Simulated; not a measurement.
GeSe:
Space group Pnma (No. 62); a = 11.015 Å, b = 3.790 Å, c = 4.589 Å, α = β = γ = 90.00°

```json
[
 {"atom": "Ge", "site": "4c", "symmetry": ".m.", "x": "0.1254", "y": "0.2500", "z": "0.1177"},
 {"atom": "Se", "site": "4c", "symmetry": ".m.", "x": "0.1488", "y": "0.7500", "z": "0.4875"}
]
```

Relaxed with r²SCAN+D4.

Question: Decompose the optical modes at the zone centre into irreducible representations, and say which are infrared and Raman allowed.

Answer: Point group mmm: Γ_opt = 4Ag + 2Au + 2B1g + 3B1u + 4B2g + B2u + 2B3g + 3B3u. Infrared: B1u, B2u, B3u. Raman: Ag, B1g, B2g, B3g.

Question: Assign frequencies (DFPT, plane-wave PAW r²SCAN+D4; without the LO–TO term).

Answer: Ag 32, B3g 33, B2g 55, Au 79, B1u 80, B1g 81, Ag 83, B3u 91, B2g 104, B2u 165, B3g 166, Au 169, B1g 171, B1u 178, Ag 180, B3u 192, B1u 203, Ag 206, B2g 209, B3u 216, B2g 237 cm⁻¹.

Subscripts of B labels follow the axes of the standard setting.

The r²SCAN+D4 relaxation kept the symmetry of its start.

Potentials: the earlier of the program's two PAW sets. The files were generated under PBE; for other functionals the program regenerates the frozen cores, and for LDA and PBEsol the local potential too.
